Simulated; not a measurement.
With the unnamed program at the r²SCAN level (PAW), Li in the fcc (Cu type) structure (Fm-3m) relaxes to a = 4.375 Å. Li has 12 nearest neighbours from 3.09 Å (cuboctahedral).

Electronic character: metallic (no gap).

The workflow started from a Materials Project entry (that database holds measured and hypothetical structures alike); the Crystallography Open Database files this formula in space group No. 225, but the cells were not matched. It is not the phase usual at ambient conditions (space group No. 229). The r²SCAN relaxation kept the symmetry of its start; whether a distortion lowers the energy is not shown.

Potentials: the earlier of the program's two PAW sets. The files were generated under PBE; for other functionals the program regenerates the frozen cores, and for LDA and PBEsol the local potential too.
